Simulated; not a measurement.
Memo: What one resistivity implies

Surface loss at microwave frequencies, Drude damping in the near infrared and electronic heat conduction all follow from the resistivity and the plasma energy of a metal. fcc Al serves as the reference. Frequency 100 GHz, photon energy 1.2 eV, T = 300 K, Lorenz number 2.44×10⁻⁸ WΩ/K². All rows are cubic metals, run without spin polarisation.

Levels of theory: resistivity, plasma energy, N(E_F): PBEsol, Boltzmann equation with harmonic phonons, 300 K, mean over directions.

Whether these are the forms stable at ambient conditions was not checked: Ca3GeN (anti-perovskite); La3InN (anti-perovskite); Lu3InN (anti-perovskite). Spin–orbit coupling is left out unless named.

The figures follow from the printed values by these rules: R_s = √(πfμ₀ρ) = 6.283 mΩ × √(f ρ); ħγ = ħε₀ω_p²ρ = 0.1345 meV × (ħω_p)² ρ; quality = ω/γ; κ_e = L₀T/ρ = 732/ρ.

La3InN (anti-perovskite) has resistivity 33 μΩ·cm, plasma energy 3.6 eV, N(E_F) 0.53 states/eV/atom. That gives R_s = 6.283 × √(100 × 33) = 360 mΩ; ħγ = 0.1345 × 3.6² × 33 = 57.5 meV; Drude quality: 1200/57.5 = 21; κ_e = 732/33 = 22 W/(m·K).

fcc Al, the reference, has resistivity 2.3 μΩ·cm, plasma energy 12.4 eV, N(E_F) 0.40 states/eV/atom. That gives R_s = 6.283 × √(100 × 2.3) = 95 mΩ; ħγ = 0.1345 × 12.4² × 2.3 = 47.6 meV; Drude quality: 1200/47.6 = 25; κ_e = 732/2.3 = 320 W/(m·K).

Lu3InN (anti-perovskite) has resistivity 21 μΩ·cm, plasma energy 3.4 eV, N(E_F) 0.36 states/eV/atom. That gives R_s = 6.283 × √(100 × 21) = 290 mΩ; ħγ = 0.1345 × 3.4² × 21 = 32.7 meV; Drude quality: 1200/32.7 = 37; κ_e = 732/21 = 35 W/(m·K).

Ca3GeN (anti-perovskite) has resistivity 68 μΩ·cm, plasma energy 2.9 eV, N(E_F) 0.95 states/eV/atom. By the same steps, surface resistance 520 mΩ, damping ħγ 76.9 meV, Drude quality 16, electronic κ 11 W/(m·K).

By Drude quality (highest first): Lu3InN (anti-perovskite) (37 ± 6.9), fcc Al (25 ± 4.7) ≈ La3InN (anti-perovskite) (21 ± 3.9), Ca3GeN (anti-perovskite) (16 ± 3.0). The ± follows from allowances picked for this note (resistivity 12 %, plasma energy 4 %, 12 % for the model), carried to first order and added in quadrature; ≈ joins neighbours closer than their two ± added in quadrature. At the edge of that rule, so that a last digit could turn the call: La3InN (anti-perovskite) and Ca3GeN (anti-perovskite). 1 of the 3 others clearly beat the reference on this figure.

Pareto front for high Drude quality and high plasma energy: fcc Al (25, 12.4); Lu3InN (anti-perovskite) (37, 3.4). The reference is on the front.

Decision: Lu3InN (anti-perovskite) comes first by Drude quality, and Lu3InN (anti-perovskite) is on the front as well. This holds for the figure and assumptions above, and the caveats below decide whether it survives in a device.

Only phonon scattering is included, so films lose more. Interband absorption, often the larger optical loss, is outside the Drude quality. Resistivities move by up to 12 % from half the mesh. The rows are a sample of cubic metals; oxides, V to Ni (no spin in these runs) and Tl, Pb, Bi were not drawn. Limits of the draw: cubic metals without O, V to Ni, Tl, Pb or Bi. As a rule kept out of such tables: 4f compounds, open-shell compounds run without a Hubbard term, cells found unstable in the tests at hand, cells close to a higher symmetry, and runs set to a pressure or over 12 % in volume from the crystal's fullest run.
